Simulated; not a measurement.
Relaxed TiPbO3 (cubic perovskite):

```
CELL_PARAMETERS angstrom
      3.91951     0.00000     0.00000
      0.00000     3.91951     0.00000
      0.00000     0.00000     3.91951
ATOMIC_POSITIONS crystal
  Pb 0.00000 0.00000 0.00000
  Ti 0.50000 0.50000 0.50000
  O  0.00000 0.50000 0.50000
  O  0.50000 0.50000 0.00000
  O  0.50000 0.00000 0.50000
```

In this cell atom 5 (O, nearest neighbour Ti at 1.960 Å; its periodic images, 3.9 Å or more away, move with it) is moved by s along Cartesian [111], unit vector (0.577, 0.577, 0.577); all other atoms and the cell stay fixed.

All values below come from PBEsol (plane waves to 420 eV, PAW, scalar-relativistic). k mesh 7×7×7 (Γ-centred), Fermi-Dirac smearing 0.05 eV. E stands for the smeared free energy. Spin-orbit coupling is left out, though Pb is heavy. The PAW data are the program's earlier set. This is a high-temperature form of TiPbO3. TiPbO3 is run without spin polarisation. TiPbO3 was relaxed with its symmetry unable to fall. The zero of ΔE is the undisplaced structure.

The scan covers s from -0.200 to 0.200 Å in 11 points.

Task: Is this a single well or a double well?

Result: A single well with its minimum at or next to zero displacement.

Task: Is the energy the same for equal positive and negative displacements?

Result: Even: the same for both signs. With its periodic images moving along, the atom's site symmetry in this cell is 4/mmm.

Task: What is the force constant k = d²E/ds² of this move at s = 0?

Result: 5.25 eV/Å².

(A displaced cell: forces are minus the slopes of the energy, force constants its curvatures, and phonons follow from these.)
